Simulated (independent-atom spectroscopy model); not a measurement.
X-ray reflectivity of Sc / CaF₂ / Rh / GaAs

Model calculation of the specular X-ray reflectivity by Parratt recursion with Névot-Croce roughness and Henke factors; no beam divergence or background; θ is the grazing angle of incidence, not 2θ. Photon energy 8047.8 eV; layers from the top.

| layer | density (g/cm³) | thickness (nm) | roughness of its top (nm) |
| --- | --- | --- | --- |
| Sc | 2.96 | 17.6 | 0.4 |
| CaF₂ | 3.03 | 10.6 | 0.97 |
| Rh | 11.33 | 12.9 | 0.54 |
| GaAs | 5.32 | substrate | 0.71 |

| θ (°) | log₁₀ R |
| --- | --- |
| 0.07 | -0.02 |
| 0.09 | -0.03 |
| 0.11 | -0.03 |
| 0.13 | -0.04 |
| 0.15 | -0.05 |
| 0.17 | -0.06 |
| 0.19 | -0.08 |
| 0.21 | -0.10 |
| 0.23 | -0.15 |
| 0.25 | -0.26 |
| 0.27 | -0.76 |
| 0.29 | -0.60 |
| 0.31 | -0.25 |
| 0.33 | -0.27 |
| 0.35 | -0.40 |
| 0.37 | -0.47 |
| 0.39 | -0.35 |
| 0.41 | -0.31 |
| 0.43 | -0.37 |
| 0.45 | -0.51 |
| 0.47 | -0.68 |
| 0.49 | -0.76 |
| 0.51 | -0.85 |
| 0.53 | -1.11 |
| 0.55 | -1.60 |
| 0.57 | -2.09 |
| 0.59 | -2.20 |
| 0.61 | -2.18 |
| 0.63 | -1.88 |
| 0.65 | -1.60 |
| 0.67 | -1.51 |
| 0.69 | -1.59 |
| 0.71 | -1.84 |
| 0.73 | -2.21 |
| 0.75 | -2.39 |
| 0.77 | -2.36 |
| 0.79 | -2.43 |
| 0.81 | -2.62 |
| 0.83 | -2.74 |
| 0.85 | -2.68 |
| 0.87 | -2.71 |
| 0.89 | -2.87 |
| 0.91 | -2.90 |
| 0.93 | -2.61 |
| 0.95 | -2.40 |
| 0.97 | -2.36 |
| 0.99 | -2.48 |
| 1.01 | -2.77 |
| 1.03 | -3.20 |
| 1.05 | -3.36 |
| 1.07 | -3.23 |
| 1.09 | -3.22 |
| 1.11 | -3.34 |
| 1.13 | -3.42 |
| 1.15 | -3.39 |
| 1.17 | -3.44 |
| 1.19 | -3.65 |
| 1.21 | -3.80 |
| 1.23 | -3.47 |
| 1.25 | -3.17 |

The reflectivity stays below one half from 0.35° on. Away from its ends the grid shows 9 minima deeper than 0.02 in log₁₀ R, and log₁₀ R is -3.2 at 1.25°.
